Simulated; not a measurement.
Input:

InPd$_{3}$N:
```cif
data_InNPd3
_chemical_formula_sum 'In1 Pd3 N1'
_space_group_name_H-M_alt 'P 1'
_space_group_IT_number 1
_cell_length_a 4.17948
_cell_length_b 4.17948
_cell_length_c 4.17948
_cell_angle_alpha 90.000
_cell_angle_beta 90.000
_cell_angle_gamma 90.000
loop_
_space_group_symop_operation_xyz
  'x, y, z'
loop_
_atom_site_label
_atom_site_type_symbol
_atom_site_fract_x
_atom_site_fract_y
_atom_site_fract_z
_atom_site_occupancy
In1 In 0.00000 0.00000 0.00000 1
Pd1 Pd 0.00000 0.50000 0.50000 1
Pd2 Pd 0.50000 0.00000 0.50000 1
Pd3 Pd 0.50000 0.50000 0.00000 1
N1 N 0.50000 0.50000 0.50000 1
```

This is the r²SCAN-relaxed structure.

Q: All from the unnamed program at the r²SCAN level (PAW), unless another level is named. Estimate the Poisson's ratio.

A: 0.38.

Q: Give the elastic constants (relaxed ions, GPa).

A: C11 = 262, C12 = 127, C44 = 32.8.

Space group Pm-3m (anti-perovskite). The start of the workflow was typed in or built on a structure type; neither database checked (COD, Materials Project) lists it. Its standing as an ambient phase is unchecked. The cell was relaxed with r²SCAN under the symmetry of its start; whether a distortion lowers the energy is not shown. The run is not spin-polarised. As this level gives no gap, shear constants depend on the k-mesh and smearing (Fermi–Dirac, 0.1 eV here).

Potentials: the earlier of the program's two PAW sets. The files were generated under PBE; for other functionals the program regenerates the frozen cores, and for LDA and PBEsol the local potential too.
